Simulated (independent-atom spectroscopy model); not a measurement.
# Photoelectron survey of CeRh₂

Material: CeRh₂, density 10.599 g/cm³ (from a DFT-relaxed cell). Simulated survey. Each area is atoms × Dirac-Hartree-Slater cross section × dipole angular factor (unpolarised light) × TPP-2M mean free path, with flat transmission and tabulated elemental binding energies, so there are no chemical shifts. The TPP-2M gap parameter is set to 0, which shortens the paths if the solid is an insulator. Listed are full shells bound by more than 14 eV, with kinetic energy above 150 eV and area above 1 % of the strongest (a doublet is listed only if both partners pass the cuts on binding and kinetic energy, and then whole if its stronger partner passes 1 %); Auger lines and the 2s levels of N, O and F are left out, and shallow levels are bands in real solids.

Conditions: photon energy 1486.7 eV, 60° between source and analyser.

```
binding energy (eV)  assignment  relative intensity
               17.0    Ce 5p3/2                 3.2
               19.8    Ce 5p1/2                 1.6
               37.8       Ce 5s                 1.6
               47.3    Rh 4p3/2                15.2
               50.5    Rh 4p1/2                 7.8
               81.4       Rh 4s                 7.4
              109.0       Ce 4d                43.7
              206.5    Ce 4p3/2                18.3
              223.2    Ce 4p1/2                 8.7
              291.0       Ce 4s                 7.2
              307.2    Rh 3d5/2                90.6
              311.9    Rh 3d3/2                62.4
              496.5    Rh 3p3/2                72.0
              521.3    Rh 3p1/2                35.6
              628.1       Rh 3s                25.2
              883.8    Ce 3d5/2               100.0
              902.4    Ce 3d3/2                67.5
             1187.0    Ce 3p3/2                27.7
             1274.0    Ce 3p1/2                10.2
```

Problem. How do the shares of the listed intensity compare with the atomic fractions?

Solution. Rh: 52.2 % of the intensity, 66.7 % of the atoms; Ce: 47.8 % of the intensity, 33.3 % of the atoms. Subshell cross sections and mean free paths differ from peak to peak.
